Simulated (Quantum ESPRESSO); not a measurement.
Field gradients of RbBH4 from PBE PAW (JTH datasets; density from pw.x of a modified build of Quantum ESPRESSO, gradients reconstructed from it by a script). The input of pw.x:

```
&CONTROL
  calculation = 'scf'
  prefix = 'x'
  pseudo_dir = './pseudo'
  outdir = './out'
  tprnfor = .true.
/
&SYSTEM
  ibrav = 0
  nat = 6
  ntyp = 3
  ecutwfc = 60
  ecutrho = 240
  occupations = 'fixed'
  nbnd = 12
/
&ELECTRONS
  conv_thr = 1e-11
/
ATOMIC_SPECIES
Rb 85.468 Rb.GGA_PBE-JTH.UPF
B 10.810 B.GGA_PBE-JTH.UPF
H 1.008 H.GGA_PBE-JTH.UPF
CELL_PARAMETERS angstrom
    0.000000000000     3.453240000000     3.453240000000
    3.453240000000     0.000000000000     3.453240000000
    3.453240000000     3.453240000000     0.000000000000
ATOMIC_POSITIONS crystal
Rb     0.000000000000     0.000000000000     0.000000000000
B      0.500000000000     0.500000000000     0.500000000000
H      0.602420000000     0.602420000000     0.602420000000
H      0.192740000000     0.602420000000     0.602420000000
H      0.602420000000     0.602420000000     0.192740000000
H      0.602420000000     0.192740000000     0.602420000000
K_POINTS automatic
6 6 6 0 0 0
```
The geometry is a computed Materials Project entry, not a measured one. It is RbBH4 in F-43m; whether this form has been observed was not checked. Stability against distortions was not tested.

Vzz is the sum of three terms, each taken along its main axis: the smooth valence density, the ions (nucleus and frozen core) with the augmentation charges of all other spheres, and the all-electron minus smooth density in the atom's own sphere. The split hangs on the datasets.  Cores are frozen. Against all-electron runs on small test molecules, this scheme's |Vzz| missed by −3 to +1 % on H.

| site | smooth valence density | ions and other spheres | own sphere | Vzz (a.u.) |
|---|---|---|---|---|
| H (atoms 3, 4, 5, 6) | -0.263 | 0.444 | … | … |

### Question
Complete the blanks.

### Answer

- H (atoms 3, 4, 5, 6), own sphere: -0.001
- H (atoms 3, 4, 5, 6), Vzz (a.u.): 0.181
